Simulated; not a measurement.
### Question
Each is relaxed and computed with r²SCAN (plane waves, PAW). Which is the only metal?
A. Si3Ge, P-4m2 (Si on 2g, Si on 1a, Ge on 1c)
B. Si2Mo, MoSi2 or CaC2 type
C. SiGe, Pmma (Si on 2e, Ge on 2f)
D. Te2Mo, P6_3/mmc (Te on 4f, Mo on 2c)

### Answer
B, Si2Mo, MoSi2 or CaC2 type. Si2Mo: metal; Te2Mo: gap 1.06 eV (indirect); Si3Ge: gap 0.56 eV (indirect); SiGe: gap 0.58 eV (indirect). Typed or built starts, not in the databases checked: Si3Ge, P-4m2 (Si on 2g, Si on 1a, Ge on 1c); SiGe, Pmma (Si on 2e, Ge on 2f). Weakly bound layers, chains or molecules computed without a dispersion correction, so cells and soft constants are ill determined: Te2Mo, P6_3/mmc (Te on 4f, Mo on 2c). All cells were relaxed under the symmetry of their starts (and spin orders); stability against distortions was not tested throughout. Rows with no word on spin ran without spin polarisation. Scalar-relativistic: spin–orbit coupling is off unless named, which matters more the heavier the elements.

Potentials: the earlier of the program's two PAW sets. The files were generated under PBE; for other functionals the program regenerates the frozen cores, and for LDA and PBEsol the local potential too.
